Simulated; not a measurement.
Given:

YN:
```yaml
crystal:
  lattice:
    - [0.00000, 2.44095, 2.44095]
    - [2.44095, 0.00000, 2.44095]
    - [2.44095, 2.44095, 0.00000]
  atoms:
    - { symbol: Y, position: [0.00000, 0.00000, 0.00000] }
    - { symbol: N, position: [0.50000, 0.50000, 0.50000] }
```

This is the HSE06-relaxed structure.

**Question.** All from the unnamed program at the HSE06 level (PAW), unless another level is named. Predict the smallest direct gap on the standard path.

**Answer.** 1.54 eV.

**Question.** Give the gap with spin–orbit coupling.

**Answer.** 1.06 eV (at the special points and the edges found without it).

**Question.** Next, the valence-band maximum?

**Answer.** at Γ.

Space group Fm-3m (rock salt). The HSE06 relaxation kept the symmetry of its start. The run is not spin-polarised. The hybrid was solved on a coarse mesh, the path and, where they were found, the r²SCAN edge points; its band edges are the extreme levels among these. Scalar-relativistic: spin–orbit coupling is off unless named, which matters more the heavier the elements.

Potentials: the earlier of the program's two PAW sets. The files were generated under PBE; for other functionals the program regenerates the frozen cores, and for LDA and PBEsol the local potential too.
